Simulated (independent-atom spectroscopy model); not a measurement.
# X-ray reflectivity of Ta / SiC

Simulated: specular X-ray reflectivity by Parratt recursion with Névot-Croce roughness and Henke factors; no beam divergence or background; θ is the grazing angle of incidence, not 2θ. Photon energy 10000 eV; layers from the top.

```csv
layer,density (g/cm³),thickness (nm),roughness of its top (nm)
Ta,15.11,2.05,0.68
SiC,3.21,substrate,0.68
```

(θ (°), log₁₀ R): (0.100, -0.05), (0.150, -0.08), (0.200, -0.15), (0.250, -0.64), (0.300, -0.87), (0.350, -1.06), (0.400, -1.22), (0.450, -1.37), (0.500, -1.51), (0.550, -1.65), (0.600, -1.78), (0.650, -1.92), (0.700, -2.06), (0.750, -2.20), (0.800, -2.34), (0.850, -2.49), (0.900, -2.64), (0.950, -2.80), (1.000, -2.96), (1.050, -3.12), (1.100, -3.29), (1.150, -3.47), (1.200, -3.66), (1.250, -3.86), (1.300, -4.06), (1.350, -4.28), (1.400, -4.51), (1.450, -4.75), (1.500, -5.02), (1.550, -5.30), (1.600, -5.61), (1.650, -5.96), (1.700, -6.33), (1.750, -6.69), (1.800, -6.92), (1.850, -6.95), (1.900, -6.91), (1.950, -6.87), (2.000, -6.86), (2.050, -6.89)

The reflectivity stays below one half from 0.25° on. Away from its ends the grid shows 1 minimum deeper than 0.02 in log₁₀ R, and log₁₀ R is -6.9 at 2.05°.
